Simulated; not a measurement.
Input, command and steps of a relaxation.

```yaml
crystal:
  lattice:
    - [4.5261569489, 0.0, 0.0]
    - [-2.2630784744, 3.9197668992, 0.0]
    - [0.0, 0.0, 7.248484268]
  atoms:
    - { symbol: Ba, position: [0.3333333333, 0.6666666667, 0.0] }
    - { symbol: Ba, position: [0.6666666667, 0.3333333333, 0.5] }
    - { symbol: As, position: [0.3333333333, 0.6666666667, 0.3821] }
    - { symbol: As, position: [0.6666666667, 0.3333333333, 0.8821] }
basis:
  ecutwfc: 420
kpoints:
  mp_grid: { grid: [6, 6, 4] }
hamiltonian:
  xc: pbe
scf:
  occupations: { method: gaussian, width: 0.1 }
  lower_state_search: "off"
output:
  forces: true
  stress: true
  eigenvalues: true
relax:
  adjacent_minimum: "off"
  f_tol: 0.04
  max_steps: 70
  cell: { stress_tol: 0.4 }
```

```bash
dft run input.yaml --threads 1 --pin off --max-ram 2560MiB --backend cpu --events-out ev --progress --plain --runs-dir out
```

All numbers below come from DFT PBE, scalar-relativistic, plane waves, PAW.

Of 15 frames 10 are shown, positions in Å and forces in eV/Å; the SCF threshold varies from step to step. Steps run on the plane waves of an earlier cell, with a Pulay correction in the pressure. The basis is chosen afresh for the last frame, the zero of the energies, and at times for earlier ones too; energy and pressure step there, also at an unchanged geometry. Here that happened at step 11 (-28 meV/atom, 0.9 GPa); the frames before carry an error of that size.

```xyz
4
Lattice="4.5262 0.0000 0.0000 -2.2631 3.9198 0.0000 0.0000 0.0000 7.2485" Properties=species:S:1:pos:R:3:forces:R:3 pbc="T T T" step=1 free_energy_over_end_meV_per_atom=925.24 pressure_GPa=19.08
Ba    0.0000    2.6132    0.0000    0.0000    0.0000   -0.0899
Ba    2.2631    1.3066    3.6242    0.0000    0.0000   -0.0899
As    0.0000    2.6132    2.7696    0.0000    0.0000    0.0900
As    2.2631    1.3066    6.3939    0.0000    0.0000    0.0900
4
Lattice="4.9720 0.0000 0.0000 -2.4860 4.3058 0.0000 0.0000 0.0000 7.8641" Properties=species:S:1:pos:R:3:forces:R:3 pbc="T T T" step=3 free_energy_over_end_meV_per_atom=277.45 pressure_GPa=4.33
Ba    0.0000    2.8706   -0.0178    0.0000    0.0000   -0.0118
Ba    2.4860    1.4353    3.9143    0.0000    0.0000   -0.0118
As    0.0000    2.8706    3.0226    0.0000    0.0000    0.0120
As    2.4860    1.4353    6.9547    0.0000    0.0000    0.0120
4
Lattice="5.1978 0.0000 0.0000 -2.5989 4.5014 0.0000 0.0000 0.0000 8.0457" Properties=species:S:1:pos:R:3:forces:R:3 pbc="T T T" step=4 free_energy_over_end_meV_per_atom=197.67 pressure_GPa=0.84
Ba    0.0000    3.0009   -0.0412    0.0000    0.0000   -0.0211
Ba    2.5989    1.5005    3.9816    0.0000    0.0000   -0.0211
As    0.0000    3.0009    3.1155    0.0000    0.0000    0.0212
As    2.5989    1.5005    7.1383    0.0000    0.0000    0.0212
4
Lattice="5.4164 0.0000 0.0000 -2.7082 4.6907 0.0000 0.0000 0.0000 7.7547" Properties=species:S:1:pos:R:3:forces:R:3 pbc="T T T" step=6 free_energy_over_end_meV_per_atom=179.66 pressure_GPa=-0.86
Ba    0.0000    3.1271   -0.1436    0.0000    0.0000   -0.1929
Ba    2.7082    1.5636    3.7338    0.0000    0.0000   -0.1929
As    0.0000    3.1271    3.1066    0.0000    0.0000    0.1930
As    2.7082    1.5636    6.9840    0.0000    0.0000    0.1930
4
Lattice="5.5277 0.0000 0.0000 -2.7638 4.7871 0.0000 0.0000 0.0000 7.4016" Properties=species:S:1:pos:R:3:forces:R:3 pbc="T T T" step=7 free_energy_over_end_meV_per_atom=138.73 pressure_GPa=-1.55
Ba    0.0000    3.1914   -0.2376    0.0000    0.0000   -0.3724
Ba    2.7638    1.5957    3.4631    0.0000    0.0000   -0.3724
As    0.0000    3.1914    3.0658    0.0000    0.0000    0.3723
As    2.7638    1.5957    6.7666    0.0000    0.0000    0.3723
4
Lattice="5.5309 0.0000 0.0000 -2.7654 4.7899 0.0000 0.0000 0.0000 6.6874" Properties=species:S:1:pos:R:3:forces:R:3 pbc="T T T" step=9 free_energy_over_end_meV_per_atom=44.44 pressure_GPa=0.05
Ba    0.0000    3.1932   -0.4138    0.0000    0.0000    0.1141
Ba    2.7654    1.5966    2.9299    0.0000    0.0000    0.1141
As    0.0000    3.1932    2.9691    0.0000    0.0000   -0.1141
As    2.7654    1.5966    6.3128    0.0000    0.0000   -0.1141
4
Lattice="5.5419 0.0000 0.0000 -2.7710 4.7995 0.0000 0.0000 0.0000 6.6673" Properties=species:S:1:pos:R:3:forces:R:3 pbc="T T T" step=10 free_energy_over_end_meV_per_atom=43.23 pressure_GPa=-0.01
Ba    0.0000    3.1996   -0.3934    0.0000    0.0000    0.0024
Ba    2.7710    1.5998    2.9402    0.0000    0.0000    0.0024
As    0.0000    3.1996    2.9410    0.0000    0.0000   -0.0024
As    2.7710    1.5998    6.2747    0.0000    0.0000   -0.0024
4
Lattice="5.6723 0.0000 0.0000 -2.8361 4.9123 0.0000 0.0000 0.0000 6.5405" Properties=species:S:1:pos:R:3:forces:R:3 pbc="T T T" step=12 free_energy_over_end_meV_per_atom=3.15 pressure_GPa=0.26
Ba    0.0000    3.2749   -0.3856    0.0000    0.0000    0.0000
Ba    2.8361    1.6374    2.8847    0.0000    0.0000    0.0000
As    0.0000    3.2749    2.8847    0.0000    0.0000    0.0000
As    2.8361    1.6374    6.1550    0.0000    0.0000    0.0000
4
Lattice="5.8138 0.0000 0.0000 -2.9069 5.0349 0.0000 0.0000 0.0000 6.2881" Properties=species:S:1:pos:R:3:forces:R:3 pbc="T T T" step=13 free_energy_over_end_meV_per_atom=2.23 pressure_GPa=0.20
Ba    0.0000    3.3566   -0.3682    0.0000    0.0000   -0.0240
Ba    2.9069    1.6783    2.7759    0.0000    0.0000   -0.0240
As    0.0000    3.3566    2.7709    0.0000    0.0000    0.0240
As    2.9069    1.6783    5.9149    0.0000    0.0000    0.0240
4
Lattice="5.7495 0.0000 0.0000 -2.8748 4.9792 0.0000 0.0000 0.0000 6.4612" Properties=species:S:1:pos:R:3:forces:R:3 pbc="T T T" step=15 free_energy_over_end_meV_per_atom=0.00 pressure_GPa=-0.09
Ba    0.0000    3.3195   -0.3822    0.0000    0.0000    0.0101
Ba    2.8748    1.6597    2.8483    0.0000    0.0000    0.0101
As    0.0000    3.3195    2.8511    0.0000    0.0000   -0.0101
As    2.8748    1.6597    6.0817    0.0000    0.0000   -0.0101
```

The start puts this composition into another compound's structure type, which needn't suit it. The cell swells from 32.1 to 46.2 Å³ an atom, so the end can be far from any stable crystal. At the end the space group is P6_3/mmc (tolerance 0.05 Å).

It took 2.6 min on 1 thread of Arm Neoverse V2, with other jobs on the host, peak memory 0.43 GiB.

The k mesh is coarse.